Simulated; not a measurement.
TaP$_{2}$ in space group Cmc2_1 (No. 36; Ta on 4a, P on 4a, P on 4a) at seven volumes, PBEsol (plane waves, PAW), shape and atoms relaxed at each. One row is withheld.

```tsv
V (Å³/atom)	P (GPa)
14.213	18.05
14.682	11.23
15.150	?
15.619	0.00
16.087	-4.56
16.556	-8.48
17.025	-11.88
```

Task: Fit the shown pressures and predict the withheld one.

Result: Third-order Birch–Murnaghan: P = (3/2)B₀(x^(7/2) − x^(5/2))[1 + (3/4)(B′ − 4)(x − 1)] with x = (V₀/V)^(2/3). Least squares on the six rows gives V₀ = 15.619 Å³/atom, B₀ = 161.6 GPa, B′ = 3.63. At V = 15.150, x = 1.0205 and P = 5.21 GPa. The run itself gave 5.25 GPa.

The start of the workflow was typed in or built on a structure type; neither database checked (COD, Materials Project) lists it. Its standing as an ambient phase is unchecked. The PBEsol relaxation kept the symmetry of its start; whether a distortion lowers the energy is not shown. The run is not spin-polarised. Scalar-relativistic: spin–orbit coupling is off unless named, which matters more the heavier the elements.

Potentials: the earlier of the program's two PAW sets. The files were generated under PBE; for other functionals the program regenerates the frozen cores, and for LDA and PBEsol the local potential too.
